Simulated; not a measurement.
Bi:
```
Bi
1.0
    4.57784     0.00000     0.00000
    0.00000     4.86058     0.00000
    0.00000     0.00000    33.00000
Bi
4
Cartesian
  0.00000   0.10446  18.24894
  2.28892   2.53476  14.75106
  2.28892   2.90842  17.75539
  0.00000   0.47813  15.24461
```
Free-standing layer in the xy plane with vacuum along z and no interaction between images.

Relaxed with PBE.

Problem. All from DFT-PBE with PAW potentials, unless another level is named. Give the ionisation potential (Kohn–Sham).

Solution. 3.69 eV.

Problem. Next, the electron effective mass, in the valley off the standard path, at k = (-0.030, 0.376, 0.000)?

Solution. 0.009 along x, 0.018 along y (mₑ).

Problem. Predict the electron affinity (Kohn–Sham).

Solution. 3.62 eV.

Problem. And the hole effective mass, in the valley off the standard path, at k = (-0.032, 0.374, 0.000)?

Solution. 0.008 along x, 0.019 along y (mₑ).

Space group Pmn2_1 (polar puckered (GeS)-type). The layer was typed in or built on a layer type; whether it exists free-standing was not checked. Symmetry was held in the PBE relaxation; its stability against distortions is not shown here. Scalar-relativistic: spin–orbit coupling is off unless named, which matters more the heavier the elements.

Potentials: the later of the program's two PAW sets.

Edges and masses are those of Kohn–Sham bands, whose gap is no quasiparticle gap.
